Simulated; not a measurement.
Input:

CdWO4:
Space group P2/c (No. 13); a = 5.0355 Å, b = 5.8961 Å, c = 5.0690 Å, α = γ = 90.00°, β = 91.22°

```csv
atom,site,symmetry,x,y,z
Cd,2f,2,0.5000,0.3074,0.2500
W,2e,2,0.0000,0.1782,0.7500
O,4g,1,0.2016,0.0959,0.4498
O,4g,1,0.2418,0.6304,0.3849
```

This is the r²SCAN-relaxed structure.

**Question.** All from r²SCAN (plane waves, PAW), unless another level is named. Predict the Bader charges.

**Answer.** Cd +1.44, W +3.11, O -1.19 to -1.08 e.

The first step of the workflow began from a Materials Project structure, measured or hypothetical; the Crystallography Open Database files this formula in space group No. 13, but the cells were not matched. Its standing as an ambient phase is unchecked. The r²SCAN relaxation kept the symmetry of its start; its stability against distortions is not shown here. The run is not spin-polarised. No Hubbard U is applied. Scalar-relativistic: spin–orbit coupling is off unless named, which matters more the heavier the elements.

Potentials: the later of the program's two PAW sets.
